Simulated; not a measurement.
Mo2CCl2:
```
CELL_PARAMETERS angstrom
      3.34926     0.00000     0.00000
     -1.67463     2.90054     0.00000
      0.00000     0.00000    37.00000
ATOMIC_POSITIONS crystal
  Cl 0.33333 0.66667 0.42758
  Mo 0.66667 0.33333 0.47502
  C  0.00000 0.00000 0.50000
  Mo 0.33333 0.66667 0.52498
  Cl 0.66667 0.33333 0.57242
```
The layer is periodic in x and y and isolated along z.

Relaxed with r²SCAN+D4. Special points in fractions of this cell's reciprocal vectors: Γ (0.000, 0.000, 0.000); M (0.500, 0.000, 0.000); K (0.333, 0.333, 0.000).

Q: List the band energies nearest the valence-band maximum at these points for r²SCAN+D4 (plane waves, PAW).

A: In eV from the valence-band maximum; about four levels below and three above (degenerate sets whole), none deeper than 8.9 eV; points with the same levels are listed once.

```csv
k,below,above
Γ,-3.35 -3.35 -3.15 -3.15 0.00,0.77 0.77 1.25
M,-3.99 -3.88 -0.89 -0.02,0.48 0.66 2.23
K,-4.09 -1.86 -1.67 -1.67,1.04 1.04 1.75
```

Space group P-3m1 (M2XT2 MXene (fcc sites)-type). The layer was typed in or built on a layer type; whether it exists free-standing was not checked. The cell was relaxed with r²SCAN+D4 under the symmetry of its start; whether a distortion lowers the energy is not shown. The run is not spin-polarised. Spin–orbit coupling is left out wherever it is not named.

Potentials: the later of the program's two PAW sets.
